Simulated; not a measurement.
The relaxed structure here is a generated cell of TiC: the first start was made by a random draw of sites in a space group, and the end was not matched to a known phase here, so it may be hypothetical. Known forms of TiC include space group No. 225.

A relaxed structure of TiC. Space group P4/mmm (No. 123). Level of theory: r2SCAN (plane waves to 500 eV, PAW, scalar-relativistic).

```cif
data_CTi
_chemical_formula_sum 'C1 Ti1'
_space_group_name_H-M_alt 'P4/mmm'
_space_group_IT_number 123
_space_group_name_Hall '-P 4 2'
_cell_length_a 2.56358
_cell_length_b 2.56358
_cell_length_c 4.16299
_cell_angle_alpha 90.000
_cell_angle_beta 90.000
_cell_angle_gamma 90.000
loop_
_atom_site_label
_atom_site_type_symbol
_atom_site_symmetry_multiplicity
_atom_site_Wyckoff_symbol
_atom_site_fract_x
_atom_site_fract_y
_atom_site_fract_z
_atom_site_occupancy
C1 C 1 d 0.50000 0.50000 0.50000 1
Ti1 Ti 1 c 0.50000 0.50000 0.00000 1
```

```yaml
volume_per_atom: 13.68 Å³
band_gap: zero (metallic)
Density of states at the Fermi level: about 0.74 states/eV/atom (0.05 eV Fermi–Dirac broadening, 18×18×11 k-mesh)
shortest_distances: C–Ti 2.08 Å; C–C 2.56 Å; Ti–Ti 2.56 Å
k-mesh: 18×18×11
```

Band energies at high-symmetry points (eV from the Fermi level; labels of this space group; no spin-orbit coupling), from −5 eV up to 1.3 eV:

```tsv
point	energies
Γ	-2.72 -1.94 -0.98
X	-3.71 -0.45 -0.20 0.12
M	-2.24 -1.44 -1.44 1.03 1.03
Z	-2.34 -0.95
R	-4.56 -3.01 -0.43
A	-2.65 -2.65 -2.11 -1.95
```

The calculation was run without spin polarisation, so magnetic order was not tested.

The run could not lose the symmetry of its start, so the end can be a saddle point.
